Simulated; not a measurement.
Nb$_{3}$Pd: what symmetry allows forces and stress to be

```
Nb Pd
1.0
     1.72259   -2.21736    0.00000
     1.72259    2.21736    0.00000
     0.00000    0.00000    9.07671
Nb Pd
3 1
Direct
  0.54354 0.54354 0.76021
  0.00000 0.00000 0.50000
  0.50000 0.50000 0.23979
  0.00000 0.00000 0.00000
```

The calculation used DFT PBEsol, scalar-relativistic, plane waves, PAW.

Plane waves to 420 eV, a k mesh through Γ of 14×14×4 on the computed 4-atom cell and Gaussian smearing (0.10 eV); no spin polarisation.

This distorted cell has space group Cm, with 2 operations.

**Question.** Without a calculation: in which directions can each atom feel a force?

**Answer.** A force must be left unchanged by every operation that keeps its atom in place, so it lies in the space that those operations leave fixed. Atoms that the group maps onto each other feel forces of one size.
```tsv
atom	site symmetry	operations at the site	equivalent to atom	allowed force (Cartesian)
Nb1	m	2	1	in the plane normal to (0.00, 1.00, 0.00)
Nb2	m	2	2	in the plane normal to (0.00, 1.00, 0.00)
Nb3	m	2	3	in the plane normal to (0.00, 1.00, 0.00)
Pd4	m	2	4	in the plane normal to (0.00, 1.00, 0.00)
```

That leaves 8 independent force components of 12, tied by 2 conditions that the forces sum to zero, so 6 remain. A relaxation in this cell that keeps the symmetry moves the atoms in these directions alone.

**Question.** And the stress tensor?

**Answer.** It must be invariant under the point group, which leaves 4 independent components: yz, xy vanish.

**Question.** Do the computed values obey this?

**Answer.** Yes. Forces (eV/Å):
```
Nb1 -0.567  0.000 -0.031
Nb2  0.339  0.000 -0.041
Nb3 -0.051  0.000  0.002
Pd4  0.279  0.000  0.070
```

Stress (GPa, compression positive, xx yy zz yz xz xy): -6.94 -7.09 -6.20 0.00 0.78 0.00. The program imposes the same operations on density, forces and stress, so this confirms the analysis and is no independent test of the calculation.

Spin polarisation was left out, and a magnetic state may lie lower.

Cost: the PBEsol single point behind this (4 atoms in its input) needed 41 s of wall time on one thread (processor not recorded). Launch command: `dft run input.yaml --threads 1 --pin off --max-ram 1331MiB --backend cpu --events-out ev --progress --plain --runs-dir out`. The program was a development build.
